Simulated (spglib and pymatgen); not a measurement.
# MgS in Fm-3m

```cif
data_Mg4S4
_chemical_formula_sum 'Mg4 S4'
_space_group_name_H-M_alt 'Fm-3m'
_space_group_IT_number 225
_space_group_name_Hall '-F 4 2 3'
_cell_length_a 5.20880
_cell_length_b 5.20880
_cell_length_c 5.20880
_cell_angle_alpha 90.000
_cell_angle_beta 90.000
_cell_angle_gamma 90.000
loop_
_atom_site_label
_atom_site_type_symbol
_atom_site_symmetry_multiplicity
_atom_site_Wyckoff_symbol
_atom_site_fract_x
_atom_site_fract_y
_atom_site_fract_z
_atom_site_occupancy
Mg1 Mg 4 a 0.00000 0.00000 0.00000 1
S1 S 4 b 0.50000 0.50000 0.50000 1
```

Q: Decompose the zone-centre vibrations into irreducible representations and say which are IR or Raman active.

A: Point group m-3m, 2 atoms in the primitive cell, 6 modes. Γ = 2T1u. Acoustic: T1u. IR active: T1u. Raman active: none. Silent: none. (Labels as in phonopy's character tables, standard setting.)

Coordinates from mp-1315 of the Materials Project (computed, not measured). (spglib and pymatgen; tolerance 0.01 Å.)
